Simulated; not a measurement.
YbAg:
```cif
data_AgYb
_chemical_formula_sum 'Ag1 Yb1'
_space_group_name_H-M_alt 'P 1'
_space_group_IT_number 1
_cell_length_a 3.61944
_cell_length_b 3.61944
_cell_length_c 3.61944
_cell_angle_alpha 90.000
_cell_angle_beta 90.000
_cell_angle_gamma 90.000
loop_
_space_group_symop_operation_xyz
  'x, y, z'
loop_
_atom_site_label
_atom_site_type_symbol
_atom_site_fract_x
_atom_site_fract_y
_atom_site_fract_z
_atom_site_occupancy
Ag1 Ag 0.00000 0.00000 0.00000 1
Yb1 Yb 0.50000 0.50000 0.50000 1
```

A property workflow with DFT-r²SCAN with PAW potentials, all on one shared machine, so costs are rough. They are CPU times relative to one bare SCF run on the 11×11×11 mesh. The first relaxation began spin-polarised, from a lattice constant of 3.679 Å; the final one began from the first one's result.

| step | k-mesh, cutoff | relative cost |
|---|---|---|
| first relaxation (coarse mesh) | 9×9×9, 500 eV | [?] |
| final relaxation | 11×11×11, 500 eV | [?] |
| SCF, bands and DOS | 11×11×11 (DOS: 17×17×17), 500 eV | [?] |
| SCF and bands with spin–orbit coupling | 8×8×8, 500 eV | 8 |
| Bader charges | 11×11×11, 500 eV | 1 |
| six volumes for the equation of state | 11×11×11, 500 eV | 6 |

Estimate the withheld costs.


- final relaxation, relative cost: 5
- SCF, bands and DOS, relative cost: 4
- first relaxation (coarse mesh), relative cost: 20

Space group Pm-3m (CsCl type). The workflow started from an entry of the Crystallography Open Database (COD), which files this formula under 2 space groups. Its standing as an ambient phase is unchecked. The r²SCAN relaxation kept the symmetry of its start; its stability against distortions is not shown here. The workflow began spin-polarised and lost its moments. The 4f shell is in the valence. No Hubbard U is applied. Spin–orbit coupling is left out wherever it is not named.

Potentials: the later of the program's two PAW sets.
